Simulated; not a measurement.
# Relaxation of Ti2Ni3Pt3

These are results of an electronic-structure code, DFT PBE, scalar-relativistic, plane waves, PAW, not measurements. Settings: 420 eV cutoff, 8×8×8 k-mesh, Gaussian smearing of 0.10 eV, collinear spin.

What was changed: 3 of 6 Pt sites taken by Ni, cell and atoms relaxed.

Spin-orbit coupling is left out, which matters for the bands and energies of heavy elements. The starting moments were lost, and the run ended without a moment.

Command:

```bash
dft run input.yaml --threads 1 --pin off --max-ram 2560MiB --backend cpu --events-out ev --progress --plain --runs-dir out
```

Input:

```yaml
crystal:
  lattice:
    - [-3.7794652683, 3.7794652683, 0.0]
    - [0.0, 3.7794652683, -3.7794652683]
    - [-3.7794652683, 0.0, -3.7794652683]
  atoms:
    - { symbol: Ti, position: [0.5, 0.5, 0.5] }
    - { symbol: Ti, position: [0.0, 0.0, 0.0] }
    - { symbol: Ni, position: [0.0, 0.5, 0.0], spin: 2.0 }
    - { symbol: Ni, position: [0.5, 0.0, 0.5], spin: 2.0 }
    - { symbol: Pt, position: [0.5, 0.5, 0.0] }
    - { symbol: Pt, position: [0.0, 0.0, 0.5] }
    - { symbol: Ni, position: [0.5, 0.0, 0.0], spin: 2.0 }
    - { symbol: Pt, position: [0.0, 0.5, 0.5] }
basis:
  ecutwfc: 420
kpoints:
  mp_grid: { grid: [8, 8, 8] }
hamiltonian:
  xc: pbe
scf:
  occupations: { method: gaussian, width: 0.1 }
output:
  forces: true
  stress: true
  eigenvalues: true
  populations: true
magnetization:
  spin_polarized: true
relax:
  adjacent_minimum: "off"
  f_tol: 0.015
  max_steps: 60
  cell: { stress_tol: 0.15 }
```

F is the free energy. Steps run on the plane waves of an earlier cell, but the last one, and at times one on the way, on a freshly chosen basis, so a repeated geometry can differ a little in energy.

Steps:

```
step F − F(1) (eV) largest force component (eV/Å) V (Å³/atom) P (GPa)
   1         0.0000                           0.000       13.497     3.37
   2        -0.0326                           0.000       13.792    -1.44
   3        -0.0363                           0.000       13.705    -0.11
   4        -0.0369                           0.000       13.705    -0.12
```

Relaxed structure:

```
CELL_PARAMETERS angstrom
-3.74179 3.82708 0.00000
0.00000 3.82708 -3.82810
-3.74179 0.00000 -3.82810
ATOMIC_POSITIONS crystal
Ti 0.50000 0.50000 0.50000
Ti 0.00000 0.00000 0.00000
Ni 0.00000 0.50000 0.00000
Ni 0.50000 0.00000 0.50000
Pt 0.50000 0.50000 0.00000
Pt 0.00000 0.00000 0.50000
Ni 0.50000 0.00000 0.00000
Pt 0.00000 0.50000 0.50000
```

It takes space group Fmmm (No. 69, orthorhombic). The conventional cell has a = 7.484 Å, b = 7.654 Å, c = 7.656 Å, α = 90.00°, β = 90.00°, γ = 90.00°. Around Ti (site symmetry 2/m) lie 6 Ni at 2.68 to 2.71 Å and 6 Pt at 2.68 Å. Ni (site symmetry 2/m) has 6 Pt at 2.68 Å and 2 Ni at 2.68 Å and 4 Ti at 2.71 Å as nearest neighbours. Around Pt (site symmetry 2/m) lie 6 Ni at 2.68 to 2.71 Å and 4 Ti at 2.68 Å and 2 Pt at 2.71 Å. Around Ni (site symmetry mmm) lie 4 Ti at 2.68 Å and 4 Ni at 2.68 Å and 4 Pt at 2.71 Å. Pt (site symmetry mmm) is surrounded by 4 Ti at 2.68 Å and 4 Ni at 2.68 Å and 4 Pt at 2.71 Å.

The run converged. It took 5.9 min on 1 thread of Intel(R) Xeon(R) 6975P-C (Granite Rapids), on a shared host, peak memory 1.4 GiB.